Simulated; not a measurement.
MoS₂: a ladder of calculations

Cell of run 1: an entry of the Crystallography Open Database (COD).

Space group P6_3/mmc (No. 194); a = 3.1690, c = 12.3240 Å, γ = 120.00°.

```csv
site,Wyckoff,site symmetry,x,y,z
Mo,2c,-6m2,0.3333,0.6667,0.2500
S,4f,3m.,0.3333,0.6667,0.6230
```

One atom of each set is listed.

Relaxed positions (PBE, cell held):

Mo (0.3333, 0.6667, 0.2500)
S (0.3333, 0.6667, 0.6233)

All runs are DFT with the program (plane waves and PAW, scalar-relativistic unless spin–orbit coupling is named, Γ-centred meshes, Fermi–Dirac smearing where given) in this cell. Start moments of run 1 as typed (μB): 2 on each Mo, none on the rest.

Run 1: PBE, parallel start moments, atoms as given; 420 eV, 11×11×3 k-points, smearing 0.02 eV.
Run 2: r2SCAN, parallel start moments, at the relaxed atoms; 500 eV, 11×11×3 k-points, smearing 0.02 eV.
Run 3: LDA, parallel start moments, at the relaxed atoms; 420 eV, 11×11×3 k-points, smearing 0.02 eV.

(1) What does each run give, and what moves the gradients most?

## Answers

(1) 

| run | Mo V_zz (η) | S V_zz (η) |
| --- | --- | --- |
| 1 | -7.53 (0.00) | -5.24 (0.00) |
| 2 | -7.71 (0.00) | -5.38 (0.00) |
| 3 | -7.73 (0.00) | -5.32 (0.00) |

V_zz in 10²¹ V/m². Against run 1, the gradient tensors on these sites move by at most 0.17 in run 2 (Mo), 0.20 in run 3 (Mo).

Without spin–orbit coupling (the program notes it for Mo) the gradients can shift by some per cent, and by up to a factor of two, as the program warns. In run 2 the program didn't check the stability of the electronic state in full, so a lower one may lie near. In runs 1, 2, 3 the start moments die out. In run 3 the atoms aren't at the calculated equilibrium (largest force 0.42 eV/Å). The cell isn't the equilibrium one in run 3 (calculated pressure -5 GPa), and the entry's cell may itself be off.

Run times: 3 timed runs behind this (inputs of 6 atoms) took 3 to 8.9 s of wall time each, on 4 threads of AMD EPYC 9R45 (Zen 5). Launch command: `dft run input.yaml --threads 4 --pin off --max-ram 10240MiB --backend cpu --events-out ev --progress --plain --runs-dir out`. The hosts were shared with other jobs. The program was a development build.
